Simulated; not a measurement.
Relaxed hypothetical TaGe$_{2}$ (fluorite):

```xyz
6
Lattice="0.0000 6.1889 6.1889 3.0945 0.0000 3.0945 3.0945 3.0945 0.0000" Properties=species:S:1:pos:R:3 pbc="T T T"
Ta     0.0000     0.0000     0.0000
Ta     3.0945     3.0945     6.1889
Ge     1.5472     1.5472     1.5472
Ge     1.5472     4.6417     4.6417
Ge     4.6417     4.6417     4.6417
Ge     4.6417     7.7361     7.7361
```

A phonon eigenvector at L = (0.5, 0.0, 0.0) is frozen into this cell: atom i moves by Q times the vector below, so Q is the largest atomic displacement, in Å. The cell is held. (q is in reciprocal vectors of the primitive cell; the cell shown is doubled to hold the pattern.)

| atom | x | y | z |
|---|---|---|---|
| Ta1 | 0.534 | -0.534 | -0.534 |
| Ta2 | -0.534 | 0.534 | 0.534 |
| Ge3 | -0.577 | 0.577 | 0.577 |
| Ge4 | 0.577 | -0.577 | -0.577 |
| Ge5 | 0.577 | -0.577 | -0.577 |
| Ge6 | -0.577 | 0.577 | 0.577 |

Level of theory: PBEsol (plane waves to 420 eV, PAW, scalar-relativistic). k mesh 13×13×13 (Γ-centred), Fermi-Dirac smearing 0.05 eV. The energy includes the smearing's −TS. With partly filled bands, energies and forces of such displacements shift with the k mesh and the smearing. Spin-orbit coupling is left out, though Ta is heavy. TaGe2 is run without spin polarisation. TaGe2 was placed on the fluorite prototype; in this space group it isn't among the measured cells at hand, so it is a hypothetical phase, unless it forms under other conditions. TaGe2 was relaxed with its symmetry unable to fall. The zero of ΔE is the undisplaced structure. The last digit holds for this mesh only.

```tsv
Q (Å)	ΔE (meV/cell)
-0.660	-142.7
-0.550	withheld
-0.440	-683.8
-0.330	-645.9
-0.220	-414.0
-0.110	-132.6
0.000	0.0
0.110	-132.6
0.220	-414.0
0.330	-645.9
0.440	-683.8
0.550	withheld
0.660	-142.7
```

Task: Fit an even polynomial form (powers 2, 4, 6) to the given rows and predict ΔE at Q = 0.550.

Result: Least squares on the 11 given rows: ΔE = (-10430)·Q² + (45790)·Q⁴ + (-51890)·Q⁶, in meV/cell with Q in Å; root-mean-square residual 9.47 meV/cell. At 0.550 the fit gives -401.4 meV/cell; the calculation gives -496.6 meV/cell, so the interpolation is off by 95.2 (+19.2 %). The quadratic term alone would give -3155.1 meV/cell: it is negative, as the undisplaced cell is unstable along this move.

(For displaced atoms, the force is minus the slope of the energy, and its curvature is a force constant, which sets phonon frequencies.)
